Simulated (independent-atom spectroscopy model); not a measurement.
X-ray reflectivity of Cr / GaAs

Model calculation of the specular X-ray reflectivity by Parratt recursion with Névot-Croce roughness and Henke factors; no beam divergence or background; θ is the grazing angle of incidence, not 2θ. Photon energy 8047.8 eV; layers from the top.

```
layer  density (g/cm³)  thickness (nm)  roughness of its top (nm)
   Cr             6.31            25.6                       0.86
 GaAs             5.32       substrate                       0.54
```

(θ (°), log₁₀ R): (0.090, -0.02), (0.130, -0.04), (0.170, -0.05), (0.210, -0.07), (0.250, -0.09), (0.290, -0.14), (0.330, -0.24), (0.370, -0.65), (0.410, -1.09), (0.450, -1.28), (0.490, -1.77), (0.530, -1.80), (0.570, -1.89), (0.610, -2.31), (0.650, -2.48), (0.690, -2.38), (0.730, -2.58), (0.770, -3.03), (0.810, -3.00), (0.850, -2.91), (0.890, -3.15), (0.930, -3.62), (0.970, -3.51), (1.010, -3.40), (1.050, -3.64), (1.090, -4.17), (1.130, -4.04), (1.170, -3.86), (1.210, -4.07), (1.250, -4.69), (1.290, -4.61), (1.330, -4.33), (1.370, -4.48), (1.410, -5.14), (1.450, -5.25), (1.490, -4.80), (1.530, -4.88), (1.570, -5.49), (1.610, -6.05), (1.650, -5.31), (1.690, -5.28), (1.730, -5.78), (1.770, -7.32), (1.810, -5.85), (1.850, -5.69), (1.890, -6.05), (1.930, -7.84), (1.970, -6.44), (2.010, -6.12), (2.050, -6.34)

The reflectivity stays below one half from 0.37° on. Away from its ends the grid shows 9 minima deeper than 0.02 in log₁₀ R, and log₁₀ R is -6.3 at 2.05°.
